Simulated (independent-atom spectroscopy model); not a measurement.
Calculated for a thin film: kinematic factor at the mean atomic weight, Rutherford cross section in the laboratory frame with L'Ecuyer screening, area = atoms × cross section. Energy loss, isotope splitting and nuclear resonances are left out, resolution is ideal, and atoms about as light as the ion give no peak. Conditions: 3 MeV ⁷Li ions, scattering angle 165°.

Q: Which composition gives this spectrum?

```tsv
energy (keV)	relative intensity
471	22.2
1212	26.6
1739	100.0
```

In this model the signal per atom, relative to the largest, is 0.0832 for the peak at 471, 0.399 for the peak at 1212, 1.00 for the peak at 1739.

A. V₂PO₅
B. VP₃O₉
C. VPO₄
D. V₃P₂O₈

A: D. Assignments: 471 O, 1212 P, 1739 V. Intensity over signal per atom gives O 22.2/0.0832 ≈ 270, P 26.6/0.399 ≈ 67, V 100.0/1.00 ≈ 100, in the ratio 8 : 2 : 3.
